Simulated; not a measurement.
An input:

Input:
```yaml
crystal:
  lattice:
    - [-2.5114851698, 2.5114851698, 9.0938351367]
    - [2.5114851698, -2.5114851698, 9.0938351367]
    - [2.5114851698, 2.5114851698, -9.0938351367]
  atoms:
    - { symbol: Cs, position: [0.25, 0.75, 0.5] }
    - { symbol: Cs, position: [0.5, 0.5, 0.0] }
kpoints:
  mp_grid: { grid: [12, 12, 12] }
  band_path:
    path:
      - [[0.0, 0.0, 0.0], [0.0, 0.0, 0.5], [0.25, 0.25, 0.25], [0.0, 0.5, 0.0], [0.0, 0.0, 0.0], [0.5, 0.5, -0.5], [0.2690680855, 0.7309319145, -0.2690680855]]  # Γ-X-P-N-Γ-M-S
      - [[-0.2690680855, 0.2690680855, 0.2690680855], [0.0, 0.0, 0.0]]  # S_0-Γ
      - [[0.0, 0.0, 0.5], [-0.0381361711, 0.0381361711, 0.5]]  # X-R
      - [[0.5, 0.5, -0.0381361711], [0.5, 0.5, -0.5]]  # G-M
    npoints: 12
basis: { xc_grid: 2 }
hamiltonian:
  xc: pbesol
  pseudopotentials: { paw: { folder: ./paw }, kind: paw }
scf:
  n_extra_bands: 8
  convergence: { dr2_threshold: 0.0000000001 }
  occupations: { method: gaussian, width: 0.1 }
checkpoint: { write: metal.run }
output:
  forces: true
  stress: true
  eigenvalues: true
  cutoff_correction: 700 eV
  dos:
    e_range: [-15.0, 12.0]
    de: 0.05
    nscf_kmesh: { grid: [18, 18, 18] }
    projected: { site_lists: { cell: [Cs] } }
```

Task: How many symmetry operations and irreducible k-points will the run report?

Result: 16 operations, 163 of 1728 k-points.

Task: With a cutoff of 420 eV, how many plane waves at Γ?

Result: 4491.

It took about 4 core-minutes (a rough figure) on shared server cores.

Space group I4_1/amd. The first step of the workflow began from a Materials Project structure, measured or hypothetical; the Crystallography Open Database copy checked does not list it. It is not the phase usual at ambient conditions (space group No. 229). The cell was relaxed with PBEsol under the symmetry of its start; of distortions, only those at the zone centre were tested. Spin–orbit coupling is left out wherever it is not named.

Potentials: the earlier of the program's two PAW sets. The files were generated under PBE; for other functionals the program regenerates the frozen cores, and for LDA and PBEsol the local potential too.

The program is a plane-wave DFT code.
